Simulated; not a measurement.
BPO$_{4}$:
```
BPO4
1.0
   -2.21692     2.21692     3.35457
    2.21692    -2.21692     3.35457
    2.21692     2.21692    -3.35457
B P O
1 1 4
Cartesian
  2.21692   0.00000   1.67728
  0.00000   0.00000   0.00000
  1.14778   0.58814   0.85180
  0.58814   3.28606  -0.85180
  1.06914   1.62878   4.20637
  1.62878  -1.06914   2.50276
```

Relaxed with PBE. Special points in fractions of this cell's reciprocal vectors: Γ (0.000, 0.000, 0.000); X (0.000, 0.000, 0.500); P (0.250, 0.250, 0.250); N (0.000, 0.500, 0.000); M (0.500, 0.500, -0.500); S (0.359, 0.641, -0.359); S0 (-0.359, 0.359, 0.359); R (-0.218, 0.218, 0.500); G (0.500, 0.500, -0.218).

Question: List the band energies nearest the valence-band maximum at these points for the unnamed program at the PBE level (PAW).

Answer: In eV from the valence-band maximum; about four levels below and three above (degenerate sets whole), none deeper than 8.9 eV; points with the same levels are listed once.

| k | below | above |
|---|---|---|
| Γ | -1.21 -1.21 -1.08 -0.15 -0.15 | 7.25 8.52 10.44 10.44 |
| X | -0.91 -0.56 -0.12 -0.12 | 9.19 9.76 9.84 |
| P | -1.03 -0.56 -0.27 -0.25 | 9.22 9.49 9.93 |
| N | -1.42 -0.70 -0.34 -0.03 | 8.80 9.54 10.05 |
| M | -2.03 -1.85 0.00 0.00 | 9.66 9.66 9.75 |
| S | -1.34 -1.22 -0.26 -0.09 | 9.17 9.40 10.08 |
| R | -1.03 -0.77 -0.29 -0.16 | 9.24 9.59 9.90 |

Space group I-4. The first step of the workflow began from a Materials Project structure, measured or hypothetical; the Crystallography Open Database files this formula in space group No. 82, but the cells were not matched. Whether it is the stable phase at ambient conditions was not checked. The cell was relaxed with PBE under the symmetry of its start; whether a distortion lowers the energy is not shown.

Potentials: the earlier of the program's two PAW sets.
